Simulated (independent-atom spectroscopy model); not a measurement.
Ca₅Pb₃: electron backscattering and penetration

Material: Ca₅Pb₃, density 5.122 g/cm³ (from a DFT-relaxed cell). Monte Carlo simulation with 6000 electron tracks, free-atom Dirac elastic cross sections and the Joy-Luo stopping power; no straggling, secondaries or channelling.

Input settings:

```yaml
task: "sem"
elements: ["Ca", "Pb"]
counts: [5, 3]
density: 5.122   # g/cm^3
beam_energy: [5, 20, 50]   # keV
tilt: 0   # deg
```

Beam tilt 0° from the normal.

```csv
beam (keV),backscatter coefficient,mean exit energy / beam energy,depth holding 99 % of tracks (nm),median deposition depth (nm),radius holding 90 % of exits (nm)
5,0.39,0.73,230,67,110
20,0.42,0.76,1900,550,990
50,0.45,0.77,8300,2300,4200
```

Run: 2.2 s of CPU time on 1 thread of Intel(R) Xeon(R) Processor @ 2.60GHz (shared host), peak memory 0.87 GiB.
